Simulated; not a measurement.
**Computed properties of AlN**

AlN:
```xyz
8
Lattice="3.1034 0.0000 0.0000 -1.5517 2.6876 0.0000 0.0000 0.0000 10.0492" Properties=species:S:1:pos:R:3 pbc="T T T"
Al     0.0000     0.0000     0.0146
Al     0.0000     0.0000     5.0393
Al     1.5517     0.8959     7.5405
Al     0.0000     1.7917     2.5159
N      0.0000     0.0000     8.1591
N      0.0000     0.0000     3.1345
N      1.5517     0.8959     5.6467
N      0.0000     1.7917     0.6221
```

Space group P6_3mc (No. 186); conventional cell a = 3.1034 Å, b = 3.1034 Å, c = 10.0492 Å, α = 90.00°, β = 90.00°, γ = 120.00°.

Method: DFT-PBEsol with PAW potentials. Structure relaxed to zero pressure with the same functional. Other levels are named where they apply.

Cell and energy:

- Volume per atom = 10.48 Å³
- Density = 3.25 g/cm³
- Formation energy from the elements (no fitted shifts) = -1.45 eV/atom

Electronic structure:

- Band gap: 3.90 eV (indirect)
- Valence-band maximum: at Γ
- Conduction-band minimum: at M (3 equivalent valleys)
- Smallest direct gap on the standard path: 4.08 eV
- Electron effective mass: 0.39, 0.42, 0.51 mₑ (principal values)
- HSE06 gap on the PBEsol cell: 5.29 eV

Mechanics:

- Bulk modulus (Birch–Murnaghan fit) = 200 GPa
- Pressure derivative B′ = 3.9
- Elastic constants (relaxed ions, GPa) = C11 = 376, C12 = 142, C13 = 92.1, C33 = 402, C44 = 106
- Mechanical stability = stable (all eigenvalues of C positive)
- Hill bulk and shear moduli = 201 and 119 GPa
- Young's modulus = 299 GPa
- Poisson's ratio = 0.25
- Debye temperature from the elastic constants = 916 K
- Piezoelectric stress constants (proper, relaxed ions, C/m²) = e15 = e24 = 0.34, e31 = e32 = 0.47, e33 = -1.08

Dielectric response:

Electronic dielectric constant ε∞ (DFPT): 4.58 (xx = yy), 4.71 (zz)
Born charges (a third of the trace): Al +2.54 to +2.59, N -2.56 e
Largest static χ(2) component: 5.3 pm/V

The cell is a constructed one: a structure type filled with these elements. Its sites differ from those of the usual phase in this space group: another stacking or structure type. Symmetry was held in the PBEsol relaxation; its stability against distortions is not shown here. Signs of piezoelectric constants follow the polarity of the cell as given. The references are the lowest solids computed at this level, not always the standard phases (solids in place of the gases).

Potentials: the later of the program's two PAW sets.
